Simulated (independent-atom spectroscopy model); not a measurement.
Calculated for a thin film: kinematic factor at the mean atomic weight, Rutherford cross section in the laboratory frame with L'Ecuyer screening, area = atoms × cross section. Energy loss, isotope splitting and nuclear resonances are left out, resolution is ideal, and atoms about as light as the ion give no peak. Conditions: 1.5 MeV ⁴He ions, scattering angle 165°.

Q: Which composition gives this spectrum?

```tsv
energy (keV)	relative intensity
549	11.0
1216	69.7
1338	100.0
```

In this model the signal per atom, relative to the largest, is 0.0183 for the peak at 549, 0.348 for the peak at 1216, 1.00 for the peak at 1338.

A. Ba₄As₂O
B. Ba₂As₆O₁₁
C. Ba₃As₂O₈
D. BaAs₂O₆

A: D. Assignments: 549 O, 1216 As, 1338 Ba. Intensity over signal per atom gives O 11.0/0.0183 ≈ 600, As 69.7/0.348 ≈ 200, Ba 100.0/1.00 ≈ 100, in the ratio 6 : 2 : 1.
